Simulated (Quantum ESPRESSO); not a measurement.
pw.x input (Quantum ESPRESSO 7.5; PBE, PseudoDojo standard norm-conserving files, scalar-relativistic):

```
&CONTROL
  calculation = 'scf'
  pseudo_dir = './pseudo'
  outdir = './out'
  tprnfor = .true.
  tstress = .true.
/
&SYSTEM
  ibrav = 0
  nat = 4
  ntyp = 2
  ecutwfc = 80.0
  ecutrho = 320.0
  occupations = 'smearing'
  smearing = 'fd'
  degauss = 0.002
  nbnd = 23
/
&ELECTRONS
  conv_thr = 4e-10
/
ATOMIC_SPECIES
S 32.0600 S.upf
Ga 69.7230 Ga.upf
CELL_PARAMETERS angstrom
  1.801440854009   1.040062361991   7.687180319000
 -1.801440854009   1.040062361991   7.687180319000
 -0.000000000000  -2.080124723983   7.687180319000
ATOMIC_POSITIONS crystal
S   0.233371701800   0.233371701800   0.233371701800
S   0.766628298200   0.766628298200   0.766628298200
Ga   0.947003381400   0.947003381400   0.947003381400
Ga   0.052996618600   0.052996618600   0.052996618600
K_POINTS automatic
8 8 8 0 0 0
```

End of the output:

```

[...]
     the Fermi energy is     7.6423 ev
!    total energy              =    -350.09198672 Ry
     estimated scf accuracy    <          1.9E-10 Ry
     smearing contrib. (-TS)   =      -0.00000000 Ry
     internal energy E=F+TS    =    -350.09198672 Ry
     The total energy is F=E-TS. E is the sum of the following terms:
     one-electron contribution =    -192.62709985 Ry
     hartree contribution      =     124.26448832 Ry
     xc contribution           =     -96.35960766 Ry
     ewald contribution        =    -185.36976753 Ry
     convergence has been achieved in  10 iterations
     Forces acting on atoms (cartesian axes, Ry/au):
     atom    1 type  1   force =     0.00000000    0.00000000    0.00052568
     atom    2 type  1   force =     0.00000000    0.00000000   -0.00052568
     atom    3 type  2   force =     0.00000000    0.00000000   -0.00079875
     atom    4 type  2   force =    -0.00000000    0.00000000    0.00079875
     Total force =     0.001352     Total SCF correction =     0.000046
     Computing stress (Cartesian axis) and pressure
          total   stress  (Ry/bohr**3)                   (kbar)     P=       21.44
   0.00014174  -0.00000000   0.00000000           20.85       -0.00        0.00
   0.00000000   0.00014174   0.00000000            0.00       20.85        0.00
   0.00000000   0.00000000   0.00015374            0.00        0.00       22.62
```
In a gapped system the printed Fermi energy is only some level inside the gap.

Spin-orbit coupling is not included.

Geometry relaxed with PBE+D3(BJ).
